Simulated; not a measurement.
GaP:
```yaml
crystal:
  lattice:
    - [0.00000, 2.71944, 2.71944]
    - [2.71944, 0.00000, 2.71944]
    - [2.71944, 2.71944, 0.00000]
  atoms:
    - { symbol: Ga, position: [0.00000, 0.00000, 0.00000] }
    - { symbol: P, position: [0.75000, 0.75000, 0.75000] }
```

x, y and z are the axes in which the lattice vectors are written.

Question: Give the high-frequency dielectric tensor and the Born effective charge tensors of the independent atoms from DFPT, PBEsol in a plane-wave PAW code.

Answer: 
ε∞:
```
10.6  0.00  0.00
0.00  10.6  0.00
0.00  0.00  10.6
```
Z* of atom 1 (Ga), rows: field, columns: displacement, in e:
```
2.11  0.00  0.00
0.00  2.11  0.00
0.00  0.00  2.11
```
Z* of atom 2 (P), rows: field, columns: displacement, in e:
```
-2.11   0.00   0.00
 0.00  -2.11   0.00
 0.00   0.00  -2.11
```

Space group F-43m (zinc blende). Symmetry was held in the PBEsol relaxation. Scalar-relativistic: spin–orbit coupling is off unless named, which matters more the heavier the elements.

Potentials: the earlier of the program's two PAW sets. The files were generated under PBE; for other functionals the program regenerates the frozen cores, and for LDA and PBEsol the local potential too.
